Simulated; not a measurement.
AlCo (CsCl type), relaxed with PBE (plane waves, PAW): a = 2.852 Å, b = 2.852 Å, c = 2.852 Å, α = 90.00°, β = 90.00°, γ = 90.00°.

* **ΔH_f (eV/atom)**: -0.59
* **B₀ by P(V) fit (GPa)**: 179

Task: The same phase is relaxed and computed with PBEsol in the same code. What are the cell and these values now?

Result: a = b = c = 2.8224 Å, α = β = γ = 90.00°.

* **ΔH_f (eV/atom)**: -0.62
* **B₀ by P(V) fit (GPa)**: 193

Began spin-polarised and lost the moments: AlCo, CsCl type with PBE; AlCo, CsCl type with PBEsol. All cells were relaxed under the symmetry of their starts (and spin orders); stability against distortions was not tested throughout.

Potentials: the earlier of the program's two PAW sets. The files were generated under PBE; for other functionals the program regenerates the frozen cores, and for LDA and PBEsol the local potential too.

The program is a plane-wave DFT code.

Formation energies count from the lowest solids of the elements computed at the same level, not from gases.
